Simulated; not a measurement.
An input:

Input:
```yaml
crystal:
  lattice:
    - [0.0, 2.4102238126, 2.4102238126]
    - [2.4102238126, 0.0, 2.4102238126]
    - [2.4102238126, 2.4102238126, 0.0]
  atoms:
    - { symbol: Y, position: [0.0, 0.0, 0.0] }
    - { symbol: N, position: [0.5, 0.5, 0.5] }
kpoints:
  mp_grid: { grid: [15, 15, 15] }
basis: { xc_grid: 2 }
hamiltonian:
  xc: lda
  pseudopotentials: { paw: { folder: ./paw }, kind: paw }
scf:
  occupations: { method: gaussian, width: 0.05 }
relax:
  f_tol: 0.002
  max_steps: 60
  cell: { stress_tol: 0.015 }
output: { eigenvalues: true }
```

Task: How many symmetry operations and irreducible k-points will the run report?

Result: 48 operations, 120 of 3375 k-points.

Task: With a cutoff of 420 eV, how many plane waves at Γ?

Result: 537.

It took about 6 core-seconds (a rough figure) on shared server cores.

Space group Fm-3m (rock salt). The cell was relaxed with LDA under the symmetry of its start. The run is not spin-polarised.

Potentials: the earlier of the program's two PAW sets. The files were generated under PBE; for other functionals the program regenerates the frozen cores, and for LDA and PBEsol the local potential too.

The program is a plane-wave DFT code.
